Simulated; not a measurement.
TiS2 (CdI2 type)

```cif
data_S2Ti
_chemical_formula_sum 'Ti1 S2'
_space_group_name_H-M_alt 'P 1'
_space_group_IT_number 1
_cell_length_a 3.40998
_cell_length_b 3.40998
_cell_length_c 5.74070
_cell_angle_alpha 90.000
_cell_angle_beta 90.000
_cell_angle_gamma 120.000
loop_
_space_group_symop_operation_xyz
  'x, y, z'
loop_
_atom_site_label
_atom_site_type_symbol
_atom_site_fract_x
_atom_site_fract_y
_atom_site_fract_z
_atom_site_occupancy
Ti1 Ti 0.00000 0.00000 0.00000 1
S1 S 0.33333 0.66667 0.24491 1
S2 S 0.66667 0.33333 0.75509 1
```

Equation-of-state scan: isotropic scaling of the cell above, V₀ being its volume. The atoms relax within the cell's symmetry.

The numbers are results of r2SCAN+rVV10 (plane waves to 500 eV, PAW, scalar-relativistic), not measurements. k mesh 16×16×8 (Γ-centred), Fermi-Dirac smearing 0.05 eV. Energies are smeared free energies. With the shape held, the modulus is that of even scaling; a crystal free to change shape is softer. TiS2 is run without spin polarisation. TiS2 was relaxed with its symmetry unable to fall. ΔE is measured from the relaxed starting cell. The last digit holds for this mesh only.

```
V (Å³/atom)  ΔE (meV/atom)
-----------  -------------
18.114                12.1
18.306                 8.2
18.499                 5.2
18.692                 2.9
18.884                 1.3
19.077                 0.3
19.270                 0.0
19.463                 0.3
19.655                 1.2
19.848                 2.6
20.041                 4.5
20.233                 7.0
20.426                 9.9
```

### Question
What is the fitted pressure derivative B₀′?

### Answer
3.9.

### Question
What bulk modulus at fixed cell shape B₀ follows from a third-order Birch-Murnaghan fit?

### Answer
50.4 GPa.

(Under strain, the slope of the energy per volume gives the stress and its curvature an elastic modulus.)
